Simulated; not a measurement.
Here is the system:

SmZnSi:
```
CELL_PARAMETERS angstrom
      4.16496     0.00000     0.00000
     -2.08248     3.60696     0.00000
      0.00000     0.00000     4.34453
ATOMIC_POSITIONS crystal
  Sm 0.00000 0.00000 0.00000
  Zn 0.33333 0.66667 0.50000
  Si 0.66667 0.33333 0.50000
```
The run started spin-polarised and ended ferromagnetic.

This is the r²SCAN-relaxed structure.

**Question.** All from DFT-r²SCAN with PAW potentials, unless another level is named. Give the electronic character.

**Answer.** metallic (no gap).

**Question.** Give the density of states at the Fermi level.

**Answer.** 1.3 states/eV per atom (mean over ±0.08 eV).

Space group P-6m2. The workflow started from a Materials Project entry (that database holds measured and hypothetical structures alike); the Crystallography Open Database copy checked does not list it. With Zn and Si taken as one species the cell has the higher symmetry P6/mmm, so it may be an ordered model of a mixed-site phase. Whether it is the stable phase at ambient conditions was not checked. The r²SCAN relaxation kept the symmetry of its start; whether a distortion lowers the energy is not shown. Spin order of the final state: ferromagnetic, the only order run, not a proven ground state. The cell computed holds one magnetic atom, so no antiferromagnetic order was within reach. The 4f shell is in the valence, and the state reached may lie above the lowest one. Other orbital occupations within this spin state were not tried. No Hubbard U is applied. Spin–orbit coupling is left out wherever it is not named.

Potentials: the later of the program's two PAW sets.
